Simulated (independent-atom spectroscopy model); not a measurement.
## Angle-resolved photoemission from 0.37 nm ZrO₂ on GaAs

Model calculation of the angle-resolved photoelectron peak ratio of a uniform film on a substrate, with effective attenuation lengths from TPP-2M inelastic mean free paths (nominal band gaps) corrected for elastic scattering by the single-scattering albedo, Dirac-Hartree-Slater cross sections, magic-angle geometry in the dipole approximation. Angles are from the surface normal. Film ZrO₂ (5.28 g/cm³) on GaAs (5.32 g/cm³), photon energy 1486.7 eV, peaks O 1s (film) and Ga 2p3/2 (substrate).

Attenuation lengths: 1.62 nm for the film peak in the film, 0.767 nm for the substrate peak in the film and 0.826 nm in the substrate.

The ratio is R = R∞·[1 − exp(−d/(L_f cos θ))]/exp(−d/(L_s cos θ)), with L_f and L_s the first two lengths and R∞ = 0.6232 the ratio of the bulk signals, which holds the third.

```
emission angle (°)  film/substrate ratio
                 0                 0.207
                10                 0.211
                20                 0.225
                30                 0.253
                40                 0.302
                45                 0.341
                50                 0.396
                55                 0.476
```
